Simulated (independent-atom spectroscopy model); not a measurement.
Calculated: specular X-ray reflectivity by Parratt recursion with Névot-Croce roughness and Henke factors; no beam divergence or background; θ is the grazing angle of incidence, not 2θ. Photon energy 8047.8 eV (λ = 1.5406 Å).

**Question.** A film of Ga₂O₃ lies on Si (density 2.33 g/cm³, roughness 0.45 nm). What thickness, density and surface roughness give this curve?

(θ (°), log₁₀ R): (0.080, 0.00), (0.110, -0.01), (0.140, -0.01), (0.170, -0.01), (0.200, -0.01), (0.230, -0.02), (0.260, -0.03), (0.290, -0.04), (0.320, -0.13), (0.350, -1.34), (0.380, -0.75), (0.410, -1.32), (0.440, -1.79), (0.470, -1.34), (0.500, -1.62), (0.530, -2.58), (0.560, -2.04), (0.590, -1.85), (0.620, -2.17), (0.650, -3.08), (0.680, -2.51), (0.710, -2.27), (0.740, -2.49), (0.770, -3.29), (0.800, -3.09), (0.830, -2.67), (0.860, -2.73), (0.890, -3.28), (0.920, -3.82), (0.950, -3.12), (0.980, -2.99), (1.010, -3.28), (1.040, -4.19), (1.070, -3.71), (1.100, -3.31), (1.130, -3.38), (1.160, -3.92), (1.190, -4.58), (1.220, -3.76), (1.250, -3.59), (1.280, -3.83), (1.310, -4.72), (1.340, -4.45), (1.370, -3.92), (1.400, -3.92), (1.430, -4.35), (1.460, -5.54), (1.490, -4.45), (1.520, -4.15), (1.550, -4.29), (1.580, -4.99), (1.610, -5.39), (1.640, -4.55), (1.670, -4.42), (1.700, -4.71), (1.730, -5.88), (1.760, -5.24), (1.790, -4.72), (1.820, -4.74), (1.850, -5.21)

**Answer.** The curve was made with thickness 31 nm, density 5.46 g/cm³ and roughness 0.6 nm. In a fit the fringe spacing fixes the thickness, the fringe contrast, and the critical angle where the film's is the higher one, the density, and the decay at high angle the roughness. Three successive clear minima on this grid, from 1.46° to 1.73°, give λ/(2Δsin θ) ≈ 33 nm without a refraction correction.
